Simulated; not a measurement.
MgTiNO in space group P4/nmm (No. 129; Ti on 2c, N on 2c, Mg on 2c, O on 2c) under volume change, PBEsol (plane waves, PAW), shape and atoms relaxed at each volume.

| V (Å³/atom) | E − E(relaxed) (meV/atom) | P (GPa) |
|---|---|---|
| 8.536 | 59.1 | 24.49 |
| 8.818 | 24.7 | 14.93 |
| 9.099 | 5.8 | 6.83 |
| 9.381 | 0.0 | 0.00 |
| 9.662 | [?] | [?] |
| 9.943 | [?] | [?] |
| 10.225 | 41.5 | -14.32 |

Task: Fill in the missing entries.

Result: 
- 9.662, E − E(relaxed) (meV/atom): 5.2
- 9.662, P (GPa): -5.73
- 9.943, E − E(relaxed) (meV/atom): 19.5
- 9.943, P (GPa): -10.48

Task: What does a third-order Birch–Murnaghan fit give for V₀, B₀ and B′?

Result: V₀ = 9.38 Å³/atom, B₀ = 206 GPa, B′ = 4.9.

The start of the workflow was typed in or built on a structure type; neither database checked (COD, Materials Project) lists it. Its standing as an ambient phase is unchecked. Symmetry was held in the PBEsol relaxation; its stability against distortions is not shown here. The workflow began spin-polarised and lost its moments.

Potentials: the earlier of the program's two PAW sets. The files were generated under PBE; for other functionals the program regenerates the frozen cores, and for LDA and PBEsol the local potential too.
